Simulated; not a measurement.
**Co$_{2}$SbTe (P-6m2): electronic heat capacity and spin susceptibility from the density of states**

Theory: DFT PBE, scalar-relativistic, plane waves, PAW.

Settings: cutoff 420 eV, Γ-centred mesh 12×12×8 on the computed 4-atom cell, Gaussian smearing of 0.10 eV; no spin polarisation.

Relaxed cell: P-6m2, a = 3.895 Å, b = 3.895 Å, c = 5.227 Å, α = 90.00°, β = 90.00°, γ = 120.00°, 4 atoms in the primitive cell. Whether it is the stable form of this composition wasn't checked.

The density of states at the Fermi level is 3.301 states/eV in the cell of 4 atoms (1 formula unit; both spins, tetrahedra on a 18×18×12 mesh).

Q: What Sommerfeld coefficient and Pauli susceptibility does this give?

A: Per formula unit N(E_F) = 3.301 states/eV. γ = (π²/3) k_B² N(E_F) N_A = 2.357 mJ/(mol K²) per state/eV, so γ = 7.8 mJ/(mol K²), a mole of formula units. χ_P = μ_B² N(E_F) N_A = 3.23×10⁻⁵ emu/mol per state/eV gives 10.7×10⁻⁵ emu/mol. This is the bare band result: a measured γ of the same phase is as a rule larger by a factor 1 + λ from phonons and spin fluctuations, the spin part of χ is larger by the Stoner factor, and a measured χ also holds orbital and core terms. N(E_F) at one energy is sensitive to the mesh where the density of states has sharp peaks.

Spin-orbit coupling is left out, which matters for the bands of heavy elements. Spin polarisation was left out, and a magnetic state may lie lower.

A ferromagnetic start lost its moments in a first run, so spin was left out; other magnetic orders weren't tried.

Time and hardware: the PBE single point behind this (4 atoms in its input) took 2 min of wall time on one thread (processor not recorded). The program was a development build.
